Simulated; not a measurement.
Fields on a plane of YRu2Si2 (space group I4/mmm)

```
CELL_PARAMETERS angstrom
     -2.08902     2.08902     4.79698
      2.08902    -2.08902     4.79698
      2.08902     2.08902    -4.79698
ATOMIC_POSITIONS crystal
  Y  0.00000 0.00000 0.00000
  Si 0.36832 0.36832 0.00000
  Si 0.63168 0.63168 0.00000
  Ru 0.25000 0.75000 0.50000
  Ru 0.75000 0.25000 0.50000
```

The slice is a (001) plane (indices of the conventional cell) through the point (0.250, 0.750, 0.500) (fractional), spanned by u = [101] and v = [011] in vectors of this cell: u (4.18 Å) and v (4.18 Å, at 90° to u). It covers one period; positions are fractions (u, v).

Atoms on it: Ru at (0.00, 0.00); Ru at (0.50, 0.50).

The numbers are results of PBE (plane waves to 420 eV, PAW, scalar-relativistic), not measurements. k mesh 16×16×16. Near the nuclei the fields are pseudised (PAW); where an atom keeps semicore shells as valence, they peak there. YRu2Si2 is run without spin polarisation. YRu2Si2 was relaxed with its symmetry unable to fall.

```
|xxxx973113455555554311379xxx|
|xxx98521134555555543112589xx|
|xx9853102345555555432013589x|
|9985300023444444444320003589|
|7753000133333333333331000357|
|4321001233221111122332100123|
|1110012321001111100123210011|
|1112233210012343210012332211|
|3333333100035777530001333333|
|4444432000358999853000234444|
|5555432013589xxx985310234555|
|555543112589xxxxx98521134555|
|55554311379xxxxxxx9731134555|
|55554311479xxxxxxx9741134555|
|55554311379xxxxxxx9731134555|
|555543112589xxxxx98521134555|
|5555432013589xxx985310234555|
|4444432000358999853000234444|
|3333333100035777530001333333|
|1112233210012343210012332211|
|1110012321001111100123210011|
|4321001233221111122332100123|
|7753000133333333333331000357|
|9985300023444444444320003589|
|xx9853102345555555432013589x|
|xxx98521134555555543112589xx|
|xxxx973113455555554311379xxx|
|xxxx974113455555554311479xxx|
```
Scale: ten equal steps from 0.19 (start of '0') to 0.69 (end of '9'), in the order '0123456789'. Values: electron localisation function (ELF). The map has 28 points along u (one character each, u = 0 at the left) and 28 along v (v = 0 in the bottom row). Points within 0.5 Å of a nucleus are blanked (x), as the pseudised field means little there.

```
|xxxxxxx057887666788750xxxxxx|
|xxxxxxx268887777788862xxxxxx|
|xxxxxx04799988788999740xxxxx|
|xxxxxx16899988888999861xxxxx|
|xxxxx0589999877789999850xxxx|
|xxx01579998765556789997510xx|
|0024689998642000246899986420|
|556789997510xxxxx01579998765|
|7789999850xxxxxxxxx058999987|
|888999861xxxxxxxxxxx16899988|
|788999740xxxxxxxxxxx04799988|
|77788862xxxxxxxxxxxxx2688877|
|66788750xxxxxxxxxxxxx0578876|
|66778750xxxxxxxxxxxxx0578776|
|66788750xxxxxxxxxxxxx0578876|
|77788862xxxxxxxxxxxxx2688877|
|788999740xxxxxxxxxxx04799988|
|888999861xxxxxxxxxxx16899988|
|7789999850xxxxxxxxx058999987|
|556789997510xxxxx01579998765|
|0024689998642000246899986420|
|xxx01579998765556789997510xx|
|xxxxx0589999877789999850xxxx|
|xxxxxx16899988888999861xxxxx|
|xxxxxx04799988788999740xxxxx|
|xxxxxxx268887777788862xxxxxx|
|xxxxxxx057887666788750xxxxxx|
|xxxxxxx057877666778750xxxxxx|
```
Scale: ten equal steps from 2.00 (start of '0') to 10.22 (end of '9'), in the order '0123456789'. Values: electrostatic potential energy of an electron, from the cell's mean, in eV. The map has 28 points along u (one character each, u = 0 at the left) and 28 along v (v = 0 in the bottom row). Points within 1 Å of a nucleus are blanked (x), as the pseudised field means little there. Values under 2 eV are set to 2. The zero, the cell's mean, hangs on the PAW cores.
